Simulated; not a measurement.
In plane-wave PAW HSE06, Ba₂HfO₄ in the tetragonal phase (I4/mmm; Ba on 4e, Hf on 2a, O on 4c, O on 4e) relaxes to a = 4.167 Å, c = 13.434 Å. Hf has 6 nearest neighbours from 2.08 Å (octahedral).

The Kohn–Sham gap is 4.86 eV (indirect).

The workflow started from a Materials Project entry (that database holds measured and hypothetical structures alike); the Crystallography Open Database copy checked does not list it. Its standing as an ambient phase is unchecked. Symmetry was held in the HSE06 relaxation; its stability against distortions is not shown here. No spin polarisation was allowed. The hybrid was solved on a coarse mesh, the path and, where they were found, the r²SCAN edge points; its band edges are the extreme levels among these. Spin–orbit coupling is left out wherever it is not named.

Potentials: the later of the program's two PAW sets.
